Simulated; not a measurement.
BeS:
```xyz
4
Lattice="3.2710 0.0000 0.0000 -1.6355 2.8328 0.0000 0.0000 0.0000 5.2065" Properties=species:S:1:pos:R:3 pbc="T T T"
Be     0.0000     0.0000     0.0000
Be     0.0000     0.0000     2.6033
S      0.0000     1.8885     1.3016
S      1.6355     0.9443     3.9049
```

Relaxed with PBEsol. Special points in fractions of this cell's reciprocal vectors: Γ (0.000, 0.000, 0.000); M (0.500, 0.000, 0.000); K (0.333, 0.333, 0.000); A (0.000, 0.000, 0.500); L (0.500, 0.000, 0.500); H (0.333, 0.333, 0.500).

**Question.** List the band energies nearest the valence-band maximum at these points for plane-wave PAW PBEsol.

**Answer.** In eV from the valence-band maximum; about four levels below and three above (degenerate sets whole), none deeper than 8.9 eV; points with the same levels are listed once.

| k | below | above |
|---|---|---|
| Γ | -0.84 -0.84 -0.80 -0.80 0.00 | 3.40 5.00 5.69 5.69 |
| M | -5.15 -3.59 -2.82 -0.67 | 2.91 3.75 3.79 |
| K | -4.57 -4.57 -3.91 -3.91 | 1.39 7.56 7.56 |
| A | -0.73 -0.73 -0.73 -0.73 | 4.32 4.32 5.07 5.07 5.07 5.07 |
| L | -2.54 -2.54 -2.35 -2.35 | 3.08 3.08 4.26 4.26 |
| H | -6.26 -6.26 -0.78 -0.78 | 3.77 3.77 4.50 4.50 |

Space group P6_3/mmc (NiAs type). The start of the workflow was typed in or built on a structure type; neither database checked (COD, Materials Project) lists it. COD files the formula under space group No. 216, so this cell is another polymorph or a model. Whether it is the stable phase at ambient conditions was not checked. The cell was relaxed with PBEsol under the symmetry of its start. At this level the phase is dynamically unstable (imaginary phonons).

Potentials: the earlier of the program's two PAW sets. The files were generated under PBE; for other functionals the program regenerates the frozen cores, and for LDA and PBEsol the local potential too.
